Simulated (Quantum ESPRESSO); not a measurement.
## RbAlH$_{4}$: field gradients at the nuclei

```
AlRbH4
1.0
    1.90651    -7.49948     0.00000
    1.90651     7.49948     0.00000
    0.00000     0.00000     6.51042
Rb Al H
2 2 8
Direct
  0.62044   0.37956   0.16641
  0.37956   0.62044   0.66641
  0.88422   0.11578   0.14443
  0.11578   0.88422   0.64443
  0.80844   0.19156   0.96497
  0.19156   0.80844   0.46497
  0.39061   0.60939   0.15302
  0.60939   0.39061   0.65302
  0.01482   0.98518   0.54625
  0.98518   0.01482   0.04625
  0.84769   0.15231   0.37932
  0.15231   0.84769   0.87932
```
Geometry: a computed entry of the Materials Project; it was not checked against measured cells. It is RbAlH4 in Cmc2₁; whether this form has been observed was not checked. Stability against distortions was not tested.

Computed: field gradients by PBE PAW (JTH datasets; density from pw.x of a modified build of Quantum ESPRESSO, gradients reconstructed from it by a script), 30 Ha, k-mesh 6×6×4 through Γ.

```csv
site,site symmetry,Vzz (a.u.),η_Q,∣C_Q∣ (MHz)
"Rb (atoms 1, 2)",m,-0.260,0.40,16.9 (⁸⁵Rb)
"Al (atoms 3, 4)",m,0.404,0.48,13.9 (²⁷Al)
"H1 (atoms 5, 6)",m,0.088,0.09,0.059 (²H)
"H2 (atoms 7, 8)",m,0.075,0.06,0.051 (²H)
"H3 (atoms 9, 10)",m,0.087,0.01,0.058 (²H)
"H4 (atoms 11, 12)",m,0.097,0.06,0.065 (²H)
```

Quadrupole moments taken as inputs (sizes, barn, from the tables of PySCF and pymatgen): ⁸⁵Rb 0.276, ²⁷Al 0.1466, ²H 0.00286.

Principal values are ordered |Vxx| ≤ |Vyy| ≤ |Vzz|, η = (Vxx − Vyy)/Vzz, and C_Q = eQVzz/h is given by its size. Cores are frozen. Against all-electron runs on small test molecules, this scheme's |Vzz| missed by −7 % on Al, −3 to +1 % on H. Rb had no test against all-electron runs. The structure is static (0 K, no zero-point motion).
